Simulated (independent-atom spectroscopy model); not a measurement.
**Electron backscattering and penetration of ZrFeSi**

Material: ZrFeSi, density 6.453 g/cm³ (from a DFT-relaxed cell). Monte Carlo simulation with 6000 electron tracks, free-atom Dirac elastic cross sections and the Joy-Luo stopping power; no straggling, secondaries or channelling.

Beam tilt 0° from the normal.

```
beam (keV)  backscatter coefficient  mean exit energy / beam energy  depth holding 99 % of tracks (nm)  median deposition depth (nm)  radius holding 90 % of exits (nm)
         3                     0.30                            0.69                                 70                            22                                 34
         7                     0.31                            0.69                                250                            79                                130
        25                     0.31                            0.69                               2000                           630                               1100
```

Run: 1.2 s of CPU time on 1 thread of Intel(R) Xeon(R) Processor @ 2.60GHz (shared host), peak memory 0.87 GiB.
